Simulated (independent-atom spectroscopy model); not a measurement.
## X-ray reflectivity of ZrO₂ / GaN

Simulated: specular X-ray reflectivity by Parratt recursion with Névot-Croce roughness and Henke factors; no beam divergence or background; θ is the grazing angle of incidence, not 2θ. Photon energy 8047.8 eV; layers from the top.

```
layer  density (g/cm³)  thickness (nm)  roughness of its top (nm)
 ZrO₂             5.61            2.67                       0.28
  GaN             6.15       substrate                       0.68
```

| θ (°) | log₁₀ R |
| --- | --- |
| 0.1 | -0.01 |
| 0.15 | -0.02 |
| 0.2 | -0.02 |
| 0.25 | -0.03 |
| 0.3 | -0.05 |
| 0.35 | -0.52 |
| 0.4 | -1.10 |
| 0.45 | -1.46 |
| 0.5 | -1.74 |
| 0.55 | -1.97 |
| 0.6 | -2.17 |
| 0.65 | -2.34 |
| 0.7 | -2.50 |
| 0.75 | -2.64 |
| 0.8 | -2.77 |
| 0.85 | -2.89 |
| 0.9 | -2.99 |
| 0.95 | -3.09 |
| 1 | -3.19 |
| 1.05 | -3.28 |
| 1.1 | -3.36 |
| 1.15 | -3.44 |
| 1.2 | -3.52 |
| 1.25 | -3.60 |
| 1.3 | -3.67 |
| 1.35 | -3.74 |
| 1.4 | -3.82 |
| 1.45 | -3.89 |
| 1.5 | -3.96 |
| 1.55 | -4.02 |
| 1.6 | -4.09 |
| 1.65 | -4.16 |
| 1.7 | -4.23 |
| 1.75 | -4.29 |
| 1.8 | -4.36 |
| 1.85 | -4.42 |
| 1.9 | -4.48 |
| 1.95 | -4.55 |
| 2 | -4.61 |
| 2.05 | -4.67 |
| 2.1 | -4.73 |
| 2.15 | -4.78 |
| 2.2 | -4.84 |
| 2.25 | -4.89 |
| 2.3 | -4.95 |
| 2.35 | -5.00 |
| 2.4 | -5.06 |
| 2.45 | -5.11 |
| 2.5 | -5.16 |
| 2.55 | -5.21 |

The reflectivity stays below one half from 0.35° on. Away from its ends the grid shows no minima deeper than 0.02 in log₁₀ R, and log₁₀ R is -5.2 at 2.55°.
